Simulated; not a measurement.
Input file for the program:

Input:
```yaml
crystal:
  lattice:
    - [-2.1084800125, 2.1084800125, 2.1084800125]
    - [2.1084800125, -2.1084800125, 2.1084800125]
    - [2.1084800125, 2.1084800125, -2.1084800125]
  atoms:
    - { symbol: Ca, position: [0.0, 0.0, 0.0] }
kpoints:
  mp_grid: { grid: [14, 14, 14] }
  band_path:
    path:
      - [[0.0, 0.0, 0.0], [0.5, -0.5, 0.5], [0.0, 0.0, 0.5], [0.0, 0.0, 0.0], [0.25, 0.25, 0.25], [0.5, -0.5, 0.5]]  # Γ-H-N-Γ-P-H
      - [[0.25, 0.25, 0.25], [0.0, 0.0, 0.5]]  # P-N
    npoints: 18
basis: { xc_grid: 2 }
hamiltonian:
  xc: lda
  pseudopotentials: { kind: paw }
scf:
  n_extra_bands: 8
  convergence: { dr2_threshold: 0.0000000001 }
  occupations: { method: gaussian, width: 0.1 }
checkpoint: { write: metal.run }
output:
  forces: true
  stress: true
  eigenvalues: true
  cutoff_correction: 700 eV
  dos:
    e_range: [-15.0, 12.0]
    de: 0.05
    nscf_kmesh: { grid: [21, 21, 21] }
    projected: { site_lists: { cell: [Ca] } }
```

Output (shortened):

```
Pseudopotential: Ca, paw, valence charge 10
Functional definition: SPW92
Crystal: 1 atoms, lattice volume = 37.495 Å³
Basis set: ecut = 420 eV, 683 PW (Γ), exchange–correlation on 50×50×50 points (8 copies of the dense FFT grid, shifted against one another)
Bands: 13, of which v1, the nominal top of the filled ones, is band 5 counted from 1 (4 counted from 0)
Symmetry: 48 space group operations
Space group: Im-3m (ITA 229), of the structure as read, at distance tolerance 3.3e-5 Å
k-points: 104 of 2744
SCF iter   1: F=—  HF=-1772.596463 eV  |F-HF|=—  |Δ(HF+E_count)|=         —  Δρ=4.07e-3  dr2=2.83e-3  ethr=1.77e-3  ⟨swp⟩=7.0  Hψ=10534  notcnv=0  defer=49
preconditioner: auto → Kerker (q_TF=auto, 2.189 Å⁻¹)
SCF iter   2: F=—  HF=-1772.596316 eV  |F-HF|=—  |Δ(HF+E_count)|=   1.47e-4  Δρ=2.19e-3  dr2=8.66e-4  ethr=2.83e-5  ⟨swp⟩=1.5  Hψ=2365  notcnv=0  defer=57
SCF iter   3: F=—  HF=-1772.596494 eV  |F-HF|=—  |Δ(HF+E_count)|=   1.78e-4  Δρ=4.43e-4  dr2=7.06e-5  ethr=8.66e-6  ⟨swp⟩=1.0  Hψ=1122  notcnv=0  defer=57
SCF iter   4: F=—  HF=-1772.596507 eV  |F-HF|=—  |Δ(HF+E_count)|=   1.34e-5  Δρ=9.22e-5  dr2=3.86e-6  ethr=7.06e-7  ⟨swp⟩=1.0  Hψ=1122  notcnv=0  defer=57
SCF iter   5: F=—  HF=-1772.596506 eV  |F-HF|=—  |Δ(HF+E_count)|=   8.98e-7  Δρ=9.66e-6  dr2=3.02e-8  ethr=3.86e-8  ⟨swp⟩=2.1  Hψ=1420  notcnv=0  defer=57
SCF iter   6: F=—  HF=-1772.596506 eV  |F-HF|=—  |Δ(HF+E_count)|=   3.22e-7  Δρ=1.26e-6  dr2=6.65e-10  ethr=3.02e-10  ⟨swp⟩=2.4  Hψ=1582  notcnv=0  defer=57
SCF iter   7: F=-1772.596506 eV  HF=-1772.596506 eV  |F-HF|=3.64e-12  |Δ(HF+E_count)|=  1.07e-10  Δρ=2.28e-7  dr2=2.10e-11  ethr=1.00e-12  ⟨swp⟩=8.0  Hψ=5917  notcnv=0
SCF 1 converged in 7 iterations: F = -1772.596506 eV  dr2 = 2.10e-11
NSCF: frozen V_eff on 110 k-points
NSCF: frozen V_eff on 286 k-points
SCF converged after 7 iterations
Free energy (F): -1772.596506 eV
Harris-Foulkes:  -1772.596506 eV  (|F-HF|=3.64e-12)
Internal energy: -1772.590581 eV  (E = F + TS)
E sigma→0 (E₀):  -1772.593543 eV
Entropy (-TS):   -0.005925 eV (-5.925 meV/atom)
Estimated correction to a cutoff of 700 eV: -0.000190 eV
Fermi energy:    5.649706 eV
--- Per-component energies (eV) ---
  E_band       = -164.941593
  E_kinetic    = 276.239402
  E_local      = -815.517085  (includes V_loc(G=0)·N_el)
  E_nonlocal   = 67.316053
  E_hartree    = 270.784851
  E_xc         = -134.132545
  E_vxc        = -168.579500  (∫ρ·V_xc dr)
  E_paw        = -816.220236  (= ΣΔE_a)
  E_vpaw       = -65.970273  (= ΣTr[D̂ρ^β])
  E_aug_tail   = -0.000005  (compensation charges beyond the density's cutoff)
  E_ewald      = -621.344181
  E_core_change = 0.283166  (= ΣΔE_core)
  E_smearing   = -0.005925  (= −TS)
  E_closure    = 0.000000  (closes the sum)
  Σ components = -1772.596506   (vs F -1772.596506, Δ=0.00e0)
  [band-id]    e_kinetic+e_local+e_nonlocal+2·e_hartree+e_vxc+e_vpaw+e_augmentation_tail = -164.941706   (vs E_band -164.941593, Δ=-1.13e-4)
--- Forces (eV/Å), atoms counted from 1 ---
  atom   1  Ca     0.00000000     0.00000000     0.00000000
  max |Σ_I F_I| component: 0.0 eV/Å
--- Stress (GPa, compression-positive) ---
        0.000210       0.000000       0.000000
        0.000000       0.000210       0.000000
        0.000000       0.000000       0.000210
  P = ⅓ Tr σ = 0.0002 GPa (0.002 kbar)
--- Band table (eV; the first three rows and the last of 104) ---
  k-point 0: bands = ["-35.7634", "-16.8966", "-16.8966", "-16.8966", "1.3732", "7.9813", "7.9813", "7.9813", "9.1891", "9.1891", "16.4950", "16.4950", "16.4950"]
  k-point 1: bands = ["-35.7621", "-16.9079", "-16.9002", "-16.8966", "1.4759", "7.9161", "7.9443", "8.0619", "9.1083", "9.1906", "16.4452", "16.5083", "16.6336"]
  k-point 2: bands = ["-35.7583", "-16.9395", "-16.9104", "-16.8967", "1.7774", "7.7424", "7.7790", "8.2991", "8.9748", "9.2014", "16.0178", "16.3406", "17.0086"]
  k-point 103: bands = ["-35.7161", "-17.0539", "-17.0539", "-17.0539", "5.5177", "5.5177", "10.0629", "10.0629", "10.0629", "10.1230", "10.1230", "10.1230", "14.2445"]
```

Cost: around 11 core-seconds (rough) on shared cores.

This is a known high-temperature phase of the composition, computed here at zero pressure and temperature. The cell was relaxed with LDA under the symmetry of its start; phonons on a q-mesh show no instability.

Potentials: the later of the program's two PAW sets.

The program is a plane-wave DFT code.
